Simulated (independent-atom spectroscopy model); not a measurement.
## X-ray reflectivity of Ru / InSb / SiO₂

Model calculation of the specular X-ray reflectivity by Parratt recursion with Névot-Croce roughness and Henke factors; no beam divergence or background; θ is the grazing angle of incidence, not 2θ. Photon energy 6930.3 eV; layers from the top.

```
layer  density (g/cm³)  thickness (nm)  roughness of its top (nm)
   Ru            10.62            14.1                       0.91
 InSb             5.45            22.2                       0.83
 SiO₂              2.2       substrate                        0.8
```

```csv
θ (°),log₁₀ R
0.08,-0.01
0.11,-0.02
0.14,-0.03
0.17,-0.03
0.2,-0.04
0.23,-0.04
0.26,-0.05
0.29,-0.06
0.32,-0.07
0.35,-0.08
0.38,-0.10
0.41,-0.12
0.44,-0.15
0.47,-0.20
0.5,-0.29
0.53,-0.44
0.56,-0.66
0.59,-1.10
0.62,-1.64
0.65,-1.56
0.68,-1.51
0.71,-1.51
0.74,-1.49
0.77,-1.56
0.8,-1.82
0.83,-2.28
0.86,-2.61
0.89,-2.66
0.92,-2.81
0.95,-2.70
0.98,-2.42
1.01,-2.33
1.04,-2.44
1.07,-2.68
1.1,-2.88
1.13,-2.99
1.16,-3.22
1.19,-3.87
1.22,-4.13
1.25,-3.49
1.28,-3.33
1.31,-3.41
1.34,-3.49
1.37,-3.44
1.4,-3.42
1.43,-3.57
1.46,-3.97
1.49,-4.64
1.52,-4.73
1.55,-4.64
1.58,-4.86
1.61,-4.69
1.64,-4.30
1.67,-4.15
1.7,-4.22
1.73,-4.47
1.76,-4.74
1.79,-4.81
1.82,-4.90
1.85,-5.27
```

The reflectivity stays below one half from 0.53° on. Away from its ends the grid shows 6 minima deeper than 0.02 in log₁₀ R, and log₁₀ R is -5.3 at 1.85°.
